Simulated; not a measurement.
AgF$_{2}$:
```xyz
12
Lattice="5.1279 0.0000 0.0000 0.0000 5.6105 0.0000 0.0000 0.0000 5.7373" Properties=species:S:1:pos:R:3 pbc="T T T"
Ag     2.5639     0.0000     2.8687
Ag     2.5640     2.8052     0.0000
Ag     0.0000     2.8052     2.8687
Ag     0.0000     0.0000     0.0000
F      3.5110     1.7063     3.6181
F      1.6169     3.9042     2.1192
F      1.6168     4.5115     4.9879
F      3.5110     1.0990     0.7495
F      0.9471     1.0990     2.1192
F      4.1808     4.5115     3.6181
F      4.1808     3.9042     0.7495
F      0.9470     1.7063     4.9879
```
The run is spin-polarised; directions of the spins, atom by atom: ↓ ↓ ↑ ↑ 0 0 0 0 0 0 0 0.

Relaxed with r²SCAN+D4.

### Question
Give the Bader charges and basin volumes of the independent atoms, r²SCAN+D4 (plane waves, PAW).

### Answer


| atom | Bader charge (e) | Bader volume (Å³) |
|---|---|---|
| Ag1 | +1.29 | 15.3 |
| F5 | -0.64 | 13.0 |

Space group Pbca. The workflow started from a Materials Project entry (that database holds measured and hypothetical structures alike); the Crystallography Open Database files this formula in space group No. 61, but the cells were not matched. Its standing as an ambient phase is unchecked. Symmetry was held in the r²SCAN+D4 relaxation, as lowered by the spin order; its stability against distortions is not shown here. The final state is antiferromagnetic; a run set up as ferromagnetic ended in this same order. It is not a proven ground state. Other orbital occupations within this spin state were not tried. No Hubbard U is applied.

Potentials: the later of the program's two PAW sets.
